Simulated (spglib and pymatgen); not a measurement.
# AgCl in P2₁/m

```cif
data_Ag2Cl2
_chemical_formula_sum 'Ag2 Cl2'
_space_group_name_H-M_alt 'P21/m'
_space_group_IT_number 11
_space_group_name_Hall '-P 2yb'
_cell_length_a 3.92688
_cell_length_b 4.00305
_cell_length_c 5.59942
_cell_angle_alpha 90.000
_cell_angle_beta 95.628
_cell_angle_gamma 90.000
loop_
_atom_site_label
_atom_site_type_symbol
_atom_site_symmetry_multiplicity
_atom_site_Wyckoff_symbol
_atom_site_fract_x
_atom_site_fract_y
_atom_site_fract_z
_atom_site_occupancy
Ag1 Ag 2 e 0.18402 0.25000 0.21808 1
Cl1 Cl 2 e 0.29234 0.25000 0.73744 1
```

Question: What layers does a cut along (010) meet, and what is the surface unit cell?

Answer: Surface mesh 3.927 Å × 5.599 Å, angle 95.6°, area 21.88 Å². The stacking repeats (up to a lateral shift) every 4.003 Å. Layers (atoms within 0.1 Å grouped), per mesh:

```
layer  height (Å)  atoms  formal charge  gap to next (Å)
-----  ----------  -----  -------------  ---------------
1            0.00  Ag Cl              0             2.00
2            2.00  Ag Cl              0             2.00
```

With formal charges Ag +1, Cl -1: every layer is neutral, Tasker type I (non-polar).

The structure is the DFT-relaxed one (GGA, GGA+U or r2SCAN) of Materials Project entry mp-570687. Analysis: spglib and pymatgen, 0.01 Å.
